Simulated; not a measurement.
NaFeO2:
```cif
data_Fe4Na4O8
_chemical_formula_sum 'Na4 Fe4 O8'
_space_group_name_H-M_alt 'P 1'
_space_group_IT_number 1
_cell_length_a 5.41513
_cell_length_b 5.69319
_cell_length_c 7.13162
_cell_angle_alpha 90.000
_cell_angle_beta 90.000
_cell_angle_gamma 90.000
loop_
_space_group_symop_operation_xyz
  'x, y, z'
loop_
_atom_site_label
_atom_site_type_symbol
_atom_site_fract_x
_atom_site_fract_y
_atom_site_fract_z
_atom_site_occupancy
Na1 Na 0.52985 0.17559 0.12706 1
Na2 Na 0.47015 0.67559 0.87294 1
Na3 Na 0.02985 0.32442 0.37294 1
Na4 Na 0.97015 0.82442 0.62706 1
Fe1 Fe 0.05826 0.31757 0.87720 1
Fe2 Fe 0.94174 0.81757 0.12280 1
Fe3 Fe 0.55826 0.18245 0.62280 1
Fe4 Fe 0.44174 0.68245 0.37720 1
O1 O 0.88801 0.22714 0.66779 1
O2 O 0.11199 0.72714 0.33221 1
O3 O 0.61198 0.77287 0.16779 1
O4 O 0.38802 0.27287 0.83221 1
O5 O 0.52986 0.85283 0.59226 1
O6 O 0.47014 0.35283 0.40774 1
O7 O 0.02986 0.64718 0.90774 1
O8 O 0.97014 0.14718 0.09226 1
```
The run started spin-polarised and ended antiferromagnetic.

Relaxed with PBEsol.

Which orbitals make up the states near the band edges in PBEsol (plane waves, PAW)?

Top 1 eV of the valence band: Fe 3d 48 %, O 2p 47 %. Bottom 1 eV of the conduction band: Fe 3d 78 %, O 2p 18 %. Projections are on Löwdin-orthogonalised atomic valence shells; empty p or d shells of many metals are not among them.

Tabulate the density of states.

States/eV per cell of 16 atoms, in 0.25 eV bins, energy from the valence-band maximum.

```csv
E (eV),total,O 2p,Fe 3d,Na 3s
-6.19,0.00,0.00,0.00,0.00
-5.94,23.43,13.09,8.53,0.06
-5.69,24.57,13.45,9.96,0.10
-5.44,0.00,0.00,0.00,0.00
-5.19,16.24,7.80,7.86,0.39
-4.94,12.16,6.72,4.78,0.41
-4.69,15.55,9.80,4.80,0.34
-4.44,15.19,10.26,4.10,0.17
-4.19,9.74,6.81,2.54,0.11
-3.94,11.85,8.66,2.66,0.18
-3.69,12.81,9.44,2.79,0.18
-3.44,9.93,7.28,2.21,0.10
-3.19,10.34,7.74,2.21,0.11
-2.94,11.79,8.90,2.46,0.11
-2.69,11.39,8.62,2.36,0.09
-2.44,10.13,6.45,3.35,0.06
-2.19,12.33,5.57,6.28,0.06
-1.94,6.45,3.87,2.42,0.03
-1.69,6.36,3.33,2.81,0.05
-1.44,7.01,3.01,3.68,0.05
-1.19,9.88,4.70,4.73,0.07
-0.94,7.48,3.61,3.56,0.04
-0.69,7.22,3.17,3.71,0.03
-0.44,10.50,4.90,5.03,0.07
-0.19,8.57,4.20,3.95,0.05
0.06,1.07,0.55,0.48,0.00
0.31,0.00,0.00,0.00,0.00
0.56,0.00,0.00,0.00,0.00
0.81,2.82,0.33,2.40,0.02
1.06,18.79,2.83,15.36,0.14
1.31,5.83,1.06,4.56,0.06
1.56,7.30,1.53,5.34,0.07
1.81,14.06,3.21,10.00,0.10
2.06,5.90,1.48,3.82,0.18
2.31,12.06,3.13,7.48,0.42
2.56,11.72,3.51,7.31,0.19
2.81,2.25,0.71,1.28,0.10
3.06,1.04,0.27,0.25,0.30
3.31,1.18,0.26,0.14,0.45
3.56,1.28,0.24,0.07,0.53
3.81,1.46,0.25,0.05,0.62
4.06,1.60,0.25,0.03,0.68
4.31,1.96,0.28,0.03,0.81
4.56,2.33,0.30,0.03,0.90
4.81,2.19,0.27,0.02,0.81
5.06,2.02,0.24,0.02,0.81
5.31,2.58,0.30,0.02,1.21
5.56,3.90,0.40,0.04,1.64
```

Space group P2_12_12_1. The first step of the workflow began from a Materials Project structure, measured or hypothetical; the Crystallography Open Database copy checked does not list it. COD files the formula under space group No. 33, so this cell is another polymorph or a model. Its standing as an ambient phase is unchecked. The PBEsol relaxation kept the symmetry of its start, as lowered by the spin order; its stability against distortions is not shown here. Spin order of the final state: antiferromagnetic, chosen from 3 collinear starts compared on coarse meshes (ties went to the first, and starts can fall back to one state), not a proven ground state. The program gave a warning on the electronic state, which may not be the lowest. No Hubbard U is applied.

Potentials: the later of the program's two PAW sets.
